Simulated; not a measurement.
Data:

Relaxed SiSe2 (SiS2 type, space group Ibam):

```xyz
6
Lattice="-3.1507 4.6508 2.9278 3.1507 -4.6508 2.9278 3.1507 4.6508 -2.9278" Properties=species:S:1:pos:R:3 pbc="T T T"
Se     1.8579     3.4575     2.9278
Se     1.2928    -1.1933     2.9278
Se     1.8579     5.8441     0.0000
Se     1.2928     1.1933     0.0000
Si     0.0000     0.0000     4.3917
Si     0.0000     0.0000     1.4639
```

In each cell atom 2 (Se, nearest neighbour Si at 2.289 Å; its periodic images, 5.9 Å or more away, move with it) moves by s·(-0.565, 0.521, -0.640) (towards the nearest neighbour), the rest being held.

Method: PBEsol (plane waves to 420 eV, PAW, scalar-relativistic). k mesh 6×6×6 (Γ-centred), Fermi-Dirac smearing 0.05 eV. E stands for the smeared free energy. SiSe2 was relaxed with its symmetry unable to fall. ΔE is measured from the undisplaced structure.

The scan covers s from -0.230 to 0.230 Å in 11 points.

Q: Is this a single well or a double well?

A: A single well with its minimum at or next to zero displacement.

Q: Is the energy the same for displacements of ±0.230 Å, and if not, which side lies higher?

A: Not even: the positive side lies higher at ±0.230 Å. With its periodic images moving along, the atom's site symmetry in this cell is m.

Q: What is the energy change at s = 0.230 Å?

A: 448 meV/cell.

Q: What force acts on the atom along the line at s = -0.230 Å?

A: 1.95 eV/Å.

Q: What is the force constant k = d²E/ds² of this move at s = 0?

A: 12.6 eV/Å².

(A displaced cell: forces are minus the slopes of the energy, force constants its curvatures, and phonons follow from these.)
